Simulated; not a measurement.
An input:

Input:
```yaml
crystal:
  lattice:
    - [3.1213447371, 0.0, 0.0]
    - [0.0, 3.1213447371, 0.0]
    - [0.0, 0.0, 4.3366937488]
  atoms:
    - { symbol: Zr, position: [0.5, 0.5, 0.5] }
    - { symbol: Hg, position: [0.0, 0.0, 0.0] }
kpoints:
  mp_grid: { grid: [13, 13, 10] }
hamiltonian:
  xc: r2scan
  pseudopotentials: { kind: paw }
scf:
  occupations: { method: gaussian, width: 0.1 }
relax:
  f_tol: 0.01
  max_steps: 60
  cell: { stress_tol: 0.008 }
output: { eigenvalues: true }
```

### Question
How many symmetry operations and irreducible k-points will the run report?

### Answer
16 operations, 168 of 1690 k-points.

### Question
With a cutoff of 500 eV, how many plane waves at Γ?

### Answer
1059.

It took around 70 core-seconds (rough) on shared server cores.

Space group P4/mmm (L1₀ or tetragonal B2). The workflow started from a Materials Project entry (that database holds measured and hypothetical structures alike); the Crystallography Open Database files this formula in space group No. 123, but the cells were not matched. Whether it is the stable phase at ambient conditions was not checked. The r²SCAN relaxation kept the symmetry of its start; whether a distortion lowers the energy is not shown. The run is not spin-polarised. Spin–orbit coupling is left out wherever it is not named.

Potentials: the later of the program's two PAW sets.

The program is a plane-wave DFT code.
